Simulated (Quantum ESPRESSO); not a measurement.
# Rb$_{2}$NaAlF$_{6}$ (changed cell): field gradients at the nuclei

```
CELL_PARAMETERS angstrom
      0.00000     4.22464     4.22464
      4.22464     0.00000     4.22464
      4.22464     4.22464     0.00000
ATOMIC_POSITIONS crystal
  Rb 0.75000 0.75000 0.75000
  Rb 0.25000 0.25000 0.25000
  Na 0.50000 0.50000 0.50000
  Al 0.00000 0.00000 0.00000
  F  0.77637 0.22363 0.22363
  F  0.22363 0.77637 0.77637
  F  0.22363 0.77637 0.22363
  F  0.77637 0.22363 0.77637
  F  0.22363 0.22363 0.77637
  F  0.77637 0.77637 0.22363
```
The cell was made here from a computed Materials Project entry: F5 and its equivalents moved by 0.04 Å along (1.00, 0.00, 0.00), space group kept. The parent is Rb2NaAlF6 in Fm-3m; whether this form has been observed was not checked. Stability against distortions was not tested.

Principal values are ordered |Vxx| ≤ |Vyy| ≤ |Vzz|, η = (Vxx − Vyy)/Vzz, and C_Q = eQVzz/h is given by its size. Cores are frozen. Against all-electron runs on small test molecules, this scheme's |Vzz| missed by −6 to +4 % (−29 % in KF) on F.

Quadrupole moments taken as inputs (sizes, barn, from the tables of PySCF and pymatgen): ⁸⁵Rb 0.276, ²³Na 0.104, ²⁷Al 0.1466.

Task: What do the calculations give at each independent site (field gradients by PBE PAW (JTH datasets; density from pw.x of a modified build of Quantum ESPRESSO, gradients reconstructed from it by a script), 30 Ha, k-mesh 5×5×5 through Γ)?

Result: 
| site | site symmetry | Vzz (a.u.) | η_Q | ∣C_Q∣ (MHz) |
|---|---|---|---|---|
| Rb (atoms 1, 2) | -43m | 0 | – | 0 (⁸⁵Rb) |
| Na (atom 3) | m-3m | 0 | – | 0 (²³Na) |
| Al (atom 4) | m-3m | 0 | – | 0 (²⁷Al) |
| F (atoms 5, 6, 7, 8, 9, 10) | 4mm | 0.770 | 0.00 | – |
